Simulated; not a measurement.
## Ga2As3 and its competing phases

These are results of an electronic-structure code, DFT PBE, scalar-relativistic, plane waves, PAW, not measurements. All cells share a 420 eV cutoff and Γ-centred k meshes spaced about 0.3 Å⁻¹ or finer (0.25 for metals, 2π included). No spin polarisation.

Energies over the elements count from the elements' standard structures at the same level, with no fitted energy shifts.

Temperature and zero-point effects are left out. Weakly bound directions are ill-defined at this level, which has no dispersion term (Ga2As3 P3m1). The reference form of As is held partly by dispersion forces, which this level lacks.

The competitors are the elements and 2 reference phases of this chemical system (from databases or known types: Ga3As, GaAs), relaxed at the same level; other known phases may be missing.

The candidate was reached from: a cell proposed by chemical analogy.

Space group P3m1 (No. 156). a = 4.031 Å, b = 4.031 Å, c = 16.613 Å, α = 90.00°, β = 90.00°, γ = 120.00°
```
atom  site  symmetry       x       y       z
  Ga    1a       3m. 0.0000  0.0000  0.4478
  Ga    1b       3m. 0.3333  0.6667  0.6483
  Ga    1b       3m. 0.3333  0.6667  0.0469
  Ga    1c       3m. 0.6667  0.3333  0.2471
  As    1c       3m. 0.6667  0.3333  0.3976
  As    1a       3m. 0.0000  0.0000  0.5984
  As    1b       3m. 0.3333  0.6667  0.7990
  As    1a       3m. 0.0000  0.0000  0.9902
  As    1b       3m. 0.3333  0.6667  0.1971
  As    1c       3m. 0.6667  0.3333  0.8686
```

**Question.** Is it stable, and against what?

**Answer.** Not stable. Its formation energy is -0.225 eV/atom. The lowest competing mixture at this composition is this:

| phase | space group | source | share of atoms | ΔE_f (eV/atom) |
| --- | --- | --- | --- | --- |
| As | - | element | 0.2000 | -0.0010 |
| GaAs | F-43m (No. 216) | COD | 0.8000 | -0.352 |

The lowest database cell of As (-0.0010) lies slightly below the reference, hence the non-zero entry.

The mixture lies at -0.282 eV/atom, and the candidate lies 57 meV/atom above it. The candidate matches no cell in the subsets of the Crystallography Open Database and the Materials Project at hand. It is metastable at best. Phonons aren't part of this comparison. It holds As–As nets (shortest 2.60 Å).
